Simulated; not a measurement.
# TeAs: how the k-point mesh moves the results

Method: DFT r2SCAN, scalar-relativistic, plane waves, PAW.

```cif
data_structure
_symmetry_space_group_name_H-M 'P 1'
_symmetry_Int_Tables_number 1
_cell_length_a 4.1340
_cell_length_b 4.1326
_cell_length_c 4.1728
_cell_angle_alpha 61.405
_cell_angle_beta 61.385
_cell_angle_gamma 61.356
_cell_volume 51.97
loop_
_atom_site_label
_atom_site_type_symbol
_atom_site_fract_x
_atom_site_fract_y
_atom_site_fract_z
_atom_site_occupancy
Te1 Te 0.50506 0.49230 0.50862 1
As1 As 0.99679 0.01047 0.98610 1
```

The plane-wave cutoff is 500 eV and the occupation rule is Gaussian smearing, 0.1 eV. The spin treatment is unpolarised.

The atoms are held and the k-point mesh is swept. Energies are extrapolated to zero smearing and count from the reference run, 8×8×8. The cell was strained and its atoms displaced at random, so that forces don't vanish. The meshes are Γ-centred. Spin–orbit coupling is left out. Pressure is positive in compression.

Times are rough; the reference took 94 s on 1 thread of Intel(R) Xeon(R) Processor @ 2.50GHz (Skylake/Cascade Lake), with other jobs on the host, peak memory 0.76 GiB.

(1) One run gave ΔE = -32.8 meV/atom and P = -0.55 GPa. Which k-point mesh did it use, of 1×1×1, 2×2×2, 4×4×4, 6×6×6?

## Answers

(1) 4×4×4. All runs:

```
 mesh  ΔE (meV/atom) P (GPa) largest change of a force component (eV/Å) irreducible points wall time (s)
1×1×1           5228    55.55                                       0.801                   1            8.1
2×2×2            897     1.85                                       1.854                   8            7.8
4×4×4          -32.8    -0.55                                       0.041                  36             14
6×6×6          -10.3    -1.12                                       0.062                 112             29
8×8×8           0.00    -0.45                                       0.000                 260             94
```